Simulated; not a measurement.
# Na3Ca3InP4: a ladder of calculations

Cell of run 1: a measured structure from the Crystallography Open Database (COD), taken as it stands.

```xyz
22
Lattice="9.3580 0.0000 0.0000 -4.6790 8.1043 0.0000 0.0000 0.0000 7.1477" Properties=species:S:1:pos:R:3 pbc="T T T"
Na   -2.6619    6.9397    0.5061
Na    2.0171    1.1646    4.0799
Na    0.0000    2.3292    0.5061
Na    7.3409    1.1646    4.0799
Na    2.6619    6.9397    0.5061
Na    4.6790    5.7751    4.0799
Ca    2.7182    3.8335    1.6976
Ca   -1.9608    4.2708    5.2714
Ca    4.6790    0.4373    1.6976
Ca    1.9608    4.2708    5.2714
Ca    6.6398    3.8335    1.6976
Ca    0.0000    7.6670    5.2714
In    0.0000    5.4028    2.5747
In    4.6790    2.7014    6.1486
P    -2.0866    6.6076    3.3916
P     2.5924    1.4967    6.9654
P     0.0000    2.9934    3.3916
P     6.7656    1.4967    6.9654
P     2.0866    6.6076    3.3916
P     4.6790    5.1109    6.9654
P     0.0000    5.4028    0.0000
P     4.6790    2.7014    3.5739
```

Sites (sets of like atoms) are named by element and the number of their first atom in this list.

Relaxed positions (PBE, cell held):

```
CELL_PARAMETERS angstrom
9.35800 0.00000 0.00000
-4.67900 8.10427 0.00000
0.00000 0.00000 7.14770
ATOMIC_POSITIONS crystal
Na 0.13679 0.86321 0.07457
Na 0.27359 0.13679 0.57457
Na 0.13679 0.27359 0.07457
Na 0.86321 0.13679 0.57457
Na 0.72641 0.86321 0.07457
Na 0.86321 0.72641 0.57457
Ca 0.52856 0.47144 0.23626
Ca 0.05712 0.52856 0.73626
Ca 0.52856 0.05712 0.23626
Ca 0.47144 0.52856 0.73626
Ca 0.94288 0.47144 0.23626
Ca 0.47144 0.94288 0.73626
In 0.33333 0.66667 0.35584
In 0.66667 0.33333 0.85584
P 0.18572 0.81428 0.47589
P 0.37145 0.18572 0.97589
P 0.18572 0.37145 0.47589
P 0.81428 0.18572 0.97589
P 0.62855 0.81428 0.47589
P 0.81428 0.62855 0.97589
P 0.33333 0.66667 0.99259
P 0.66667 0.33333 0.49259
```

All runs are DFT with the program (plane waves and PAW, scalar-relativistic unless spin–orbit coupling is named, Γ-centred meshes, Fermi–Dirac smearing where given) in this cell.

Run 1: PBE, atoms as given; 420 eV, 4×4×4 k-points, smearing 0.02 eV.
Run 2: PBE, atoms relaxed; 420 eV, 4×4×4 k-points, smearing 0.02 eV.
Run 3: r2SCAN, at the relaxed atoms; 500 eV, 4×4×4 k-points, smearing 0.02 eV.

```csv
run,Na V_zz (η),In V_zz (η),P15 V_zz (η),P21 V_zz (η)
1,-0.97 (0.94),4.26 (0.00),4.61 (0.41),2.84 (0.00)
2,?,?,?,?
3,1.28 (0.97),4.03 (0.00),4.81 (0.31),3.24 (0.00)
```

V_zz in 10²¹ V/m²; 4 of the 5 sets of like atoms are followed.

(1) Estimate the row of run 2.

Results:

(1) Na: 1.20 (0.97); In: 3.90 (0.00); P15: 4.75 (0.34); P21: 3.29 (0.00). It lies nearest to run 3, from whose tensors on these sites it differs by 0.13 at most (largest principal value of the difference, on In). Taken one at a time, the positions of the atoms (as given or relaxed) move the tensors on these sites by up to 0.45 (largest principal value of the change, on P21), the functional (r2SCAN with its higher cutoff) by 0.13 (In). On some sites the largest principal value moves to another axis from run to run, and the sign of V_zz can flip with it. On Na η is near 1, so the change of sign is little more than a relabelling of axes.

Without spin–orbit coupling (the program notes it for In) the gradients can shift by some per cent, and by up to a factor of two, as the program warns. Without spin–orbit coupling (the program notes it for In) the gradients can shift by some per cent, and by up to a factor of two, as the program warns. In run 1 the atoms aren't at the calculated equilibrium (largest force 0.41 eV/Å).

Cost: 3 timed runs behind this (inputs of 22 atoms) needed 57 s to 2.5 min of wall time each, on 2 threads of Arm Neoverse V2. Launch command: `dft run input.yaml --threads 2 --pin off --max-ram 5120MiB --backend cpu --events-out ev --progress --plain --runs-dir out`. The hosts were shared, and the program was a development build.
